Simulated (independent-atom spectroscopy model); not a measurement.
Ion backscattering of NaEuGeO₄

Material: NaEuGeO₄, density 4.904 g/cm³ (from a DFT-relaxed cell). Calculated for a thin film: kinematic factor at the mean atomic weight, Rutherford cross section in the laboratory frame with L'Ecuyer screening, area = atoms × cross section. Energy loss, isotope splitting and nuclear resonances are left out, resolution is ideal, and atoms about as light as the ion give no peak.

Input settings:

```yaml
task: "rbs"
elements: ["Na", "Eu", "Ge", "O"]
counts: [1, 1, 1, 4]
density: 4.904   # g/cm^3
ion: "He"
ion_energy: 2.3   # MeV
scattering_angle: 165   # deg
```

Conditions: 2.3 MeV ⁴He ions, scattering angle 165°.

```tsv
energy (keV)	assignment	relative intensity	kinematic factor	cross section (b/sr)
842	O	5.8	0.3659	0.0572
1152	Na	2.9	0.5007	0.115
1852	Ge	25.8	0.8050	1.03
2074	Eu	100.0	0.9016	3.98
```
